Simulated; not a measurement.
The relaxed structure here is a generated cell of TaP: the first start was made by placing the elements on the sites of a structure type, and the end was not matched to a known phase here, so it may be hypothetical.

One stationary structure of TaP. Space group Pm-3m (No. 221), CsCl type. These are PBE (plane waves to 420 eV, PAW, scalar-relativistic) values and carry that method's errors.

```cif
data_PTa
_chemical_formula_sum 'Ta1 P1'
_space_group_name_H-M_alt 'Pm-3m'
_space_group_IT_number 221
_space_group_name_Hall '-P 4 2 3'
_cell_length_a 3.10730
_cell_length_b 3.10730
_cell_length_c 3.10730
_cell_angle_alpha 90.000
_cell_angle_beta 90.000
_cell_angle_gamma 90.000
loop_
_atom_site_label
_atom_site_type_symbol
_atom_site_symmetry_multiplicity
_atom_site_Wyckoff_symbol
_atom_site_fract_x
_atom_site_fract_y
_atom_site_fract_z
_atom_site_occupancy
Ta1 Ta 1 a 0.00000 0.00000 0.00000 1
P1 P 1 b 0.50000 0.50000 0.50000 1
```

For TaP, the volume per atom is 15.00 Å³, the band gap is zero (metallic) and the density of states at the Fermi level is about 0.35 states/eV/atom (0.05 eV Fermi–Dirac broadening, 15×15×15 k-mesh). The shortest distances is P–Ta 2.69 Å; Ta–Ta 3.11 Å; P–P 3.11 Å and the k-mesh is 15×15×15.

Band energies at high-symmetry points (eV from the Fermi level; labels of this space group; no spin-orbit coupling), from −5 eV up to 2.1 eV:

| point | energies |
|---|---|
| Γ | -3.37 -3.37 -0.12 -0.12 -0.12 |
| X | -2.47 -2.47 -2.05 |
| M | -4.89 -4.89 -3.42 0.02 0.02 1.60 |
| R | – |

No spin polarisation in the result.

The run could not lose the symmetry of its start, so the end can be a saddle point.

All atoms sit on sites fixed by symmetry, so only the cell could relax.
